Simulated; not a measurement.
IrO$_{2}$, in the lowest among the structures calculated here: P4₂/mnm (No. 136), tP6, rutile type; a = 4.5292 Å, b = 4.5292 Å, c = 3.1800 Å, α = 90.00°, β = 90.00°, γ = 90.00°; Ir 2a (0.000, 0.000, 0.000); O 4g (0.192, 0.192, 0.500). These are PBE (plane waves to 420 eV, PAW, scalar-relativistic) values and carry that method's errors. Element references, the lowest calculated here: Ir (Fm-3m), O (C2/m, ferromagnetic, forced by one molecule a cell; α-O2 is antiferromagnetic); gases are represented by their molecular solids.

Total energies (eV/atom, σ → 0; comparable only within this code, potentials and settings):

```
phase           E (eV/atom)
--------------  -----------
IrO2 (P4₂/mnm)    -4356.385
Ir (Fm-3m)       -11936.833
O (C2/m)           -564.988
```

### Question
What is the formation energy of this P4₂/mnm form of IrO2 from the elements?

### Answer
E_f = -4356.385 − [1 × (-11936.833) + 2 × (-564.988)] / 3 = -0.78 eV/atom (-2.3 eV per formula unit).

Static energies, no anion corrections, no zero-point energy. Values are rounded to 0.01 eV/atom. Spin-orbit coupling is missing from these energies, which matters for elements this heavy. The compounds carry no spin polarisation. The d or f electrons are treated with no Hubbard U.
